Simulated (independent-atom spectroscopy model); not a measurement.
X-ray fluorescence of LaCo₂B₂

Material: LaCo₂B₂, density 6.907 g/cm³ (from a cell in the Crystallography Open Database). Simulated primary fluorescence of a thick homogeneous sample (Sherman equation, xraylib cascade cross sections); no secondary enhancement or detector response. Only a fixed set of main lines is modelled (Kα, Kβ; from Sc Lℓ, Lη, Lα, Lβ1-4,6,15, Lγ1-3; from Gd Mα and Mβ, which are rough), and Siegbahn partners within 80 eV are merged at their weighted mean. Lines under 1 keV or 0.3 % are left out.

Input settings:

```yaml
task: "xrf"
elements: ["La", "Co", "B"]
counts: [1, 2, 2]
density: 6.907   # g/cm^3
photon_energy: 30.0   # keV
incidence_angle: 60   # deg
take_off_angle: 40   # deg
```

Conditions: 30 keV photons, incidence 60°, take-off 40° from the surface.

```csv
energy (keV),assignment,relative intensity,depth (μm)
4.121,La Lℓ,0.50,2.8
4.649,"La Lα1,2",17.3,3.8
5.042,La Lβ1,12.9,4.7
5.062,La Lβ4,4.0,4.8
5.143,La Lβ3,6.4,5.0
5.384,"La Lβ2,15",4.1,5.6
5.792,La Lγ1,1.4,3.1
6.069,"La Lγ2,3",1.3,2.6
6.925,"Co Kα1,2",100.0,3.2
7.649,"Co Kβ1,3",17.3,4.1
```

The depth is the 1/e sampling depth of each line in this geometry.

Question: How do the shares of the listed intensity compare with the atomic fractions?

Answer: Co: 71.0 % of the intensity, 40.0 % of the atoms; La: 29.0 % of the intensity, 20.0 % of the atoms. Excitation, fluorescence yield and absorption in the matrix differ from line to line. No peak is listed for B (not excited, outside the range or under the cut).
